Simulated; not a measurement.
The relaxed structure here is a generated cell of GaP: the first start was made by placing the elements on the sites of a structure type, and the end was not matched to a known phase here, so it may be hypothetical. Known forms of GaP include space group No. 216.

The end point of a relaxation of GaP. Method: PBEsol (plane waves to 420 eV, PAW, scalar-relativistic).

```cif
data_GaP
_chemical_formula_sum 'Ga1 P1'
_space_group_name_H-M_alt 'P 1'
_space_group_IT_number 1
_cell_length_a 3.67713
_cell_length_b 3.67713
_cell_length_c 3.67713
_cell_angle_alpha 98.038
_cell_angle_beta 98.038
_cell_angle_gamma 136.083
loop_
_space_group_symop_operation_xyz
  'x, y, z'
loop_
_atom_site_label
_atom_site_type_symbol
_atom_site_fract_x
_atom_site_fract_y
_atom_site_fract_z
_atom_site_occupancy
Ga1 Ga 0.00000 0.00000 0.00000 1
P1 P 0.25000 0.75000 0.50000 1
```

### Question
Find the space group and the Wyckoff positions (tolerance 0.01 Å).

### Answer
Space group I-4m2 (No. 119); a = b = 4.823 Å, c = 2.750 Å, α = β = γ = 90.00°

```csv
atom,site,symmetry,x,y,z
Ga,2a,-4m2,0.0000,0.0000,0.0000
P,2c,-4m2,0.0000,0.5000,0.2500
```

### Question
Give the shortest distances between elements (the closest pairs, up to four, under 3.6 Å).

### Answer
Ga–P 2.51 Å; Ga–Ga 2.75 Å; P–P 2.75 Å.

```yaml
volume_per_atom: 15.99 Å³
band_gap: zero (metallic)
Density of states at the Fermi level: about 0.34 states/eV/atom (0.05 eV Fermi–Dirac broadening, 19×19×19 k-mesh)
```

No spin polarisation in the result.

The run could not lose the symmetry of its start: the end is stationary, and may be a saddle point rather than a minimum.
